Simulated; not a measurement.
A 2-atom cell of TlBr (Fm-3m) from a materials database, relaxed with r2SCAN+rVV10 in a PAW code. The symmetry is Fm-3m (No. 225, cubic); a = 6.603 Å in the conventional setting, 35.99 Å³ an atom. Tl has 6 Br at 3.30 Å; Br has 6 Tl at 3.30 Å.

The axes x, y and z are those of this cell:
```yaml
crystal:
  lattice:
    - [0.00000, 3.30169, 3.30169]
    - [3.30169, 0.00000, 3.30169]
    - [3.30169, 3.30169, 0.00000]
  atoms:
    - { symbol: Tl, position: [0.00000, 0.00000, 0.00000] }
    - { symbol: Br, position: [0.50000, 0.50000, 0.50000] }
```

Unstrained: The PBE gap is direct at L: 2.041 eV. With r2SCAN the gap is 2.372 eV and direct, at L. With HSE06 the gap is 2.715 eV and direct, at L. Meshes: PBE 6×6×6, r2SCAN 6×6×6, HSE06 4×4×4. Strains are changes of length per length. After each strain the atoms were relaxed again with r2SCAN+rVV10 in this cell and within any symmetry left, so distortions that break it or need a larger cell weren't tested; points keep the names that they have in the unstrained zone. The values are computed, spin-unpolarised, and not measurements.

(1) Estimate what biaxial +1.93 % in x and y, z held does to the gap.

(2) Apply uniaxial -5.01 % along y, other directions held. How far does the gap move, against the unstrained cell?

(3) Apply uniaxial -3.73 % along x, other directions held. How far does the gap move, against the unstrained cell?

(4) Estimate what isotropic +2.02 % on every length does to the gap.

(5) Order the strained cells by their HSE06 gap, smallest first.
A. isotropic +2.02 % on every length
B. biaxial +1.93 % in x and y, z held
C. uniaxial -5.01 % along y, other directions held
D. uniaxial -3.73 % along x, other directions held

Answers

(1) PBE: the gap goes from 2.041 to 2.174 eV (+0.133 eV). r2SCAN: the gap goes from 2.372 to 2.510 eV (+0.138 eV). HSE06: the gap goes from 2.715 to 2.869 eV (+0.155 eV).

(2) PBE: the gap goes from 2.041 to 1.793 eV (-0.248 eV). r2SCAN: the gap goes from 2.372 to 2.112 eV (-0.259 eV). HSE06: the gap goes from 2.715 to 2.433 eV (-0.282 eV).

(3) PBE: the gap goes from 2.041 to 1.869 eV (-0.172 eV). r2SCAN: the gap goes from 2.372 to 2.192 eV (-0.180 eV). HSE06: the gap goes from 2.715 to 2.518 eV (-0.196 eV).

(4) PBE: the gap goes from 2.041 to 2.251 eV (+0.210 eV). r2SCAN: the gap goes from 2.372 to 2.590 eV (+0.219 eV). HSE06: the gap goes from 2.715 to 2.960 eV (+0.245 eV).

(5) C (2.43 eV), D (2.52 eV), B (2.87 eV), A (2.96 eV).

Spin-orbit coupling is left out; in compounds of Pb, Bi, Tl or Hg it can lower a gap by up to about 1 eV, split its edges or invert the bands.

The meshes of the hybrids are coarse, so their gaps aren't converged to the digits shown.

Wall times with 2 atoms in the input: PBE single point (5 runs), 0.37 to 0.54 s each; r2SCAN single point (5 runs), 0.83 to 1.1 s each; HSE06 single point (5 runs), 7.7 to 9.2 s each. They ran on 4 threads of Intel Xeon 6975P-C (Granite Rapids). Launch command: `dft run input.yaml --threads 4 --pin off --max-ram 4608MiB --backend cpu --events-out ev --progress --plain --runs-dir out`. The times give a sense of scale, and aren't a controlled comparison. The hosts were shared, so the times are rough. The program was a development build.
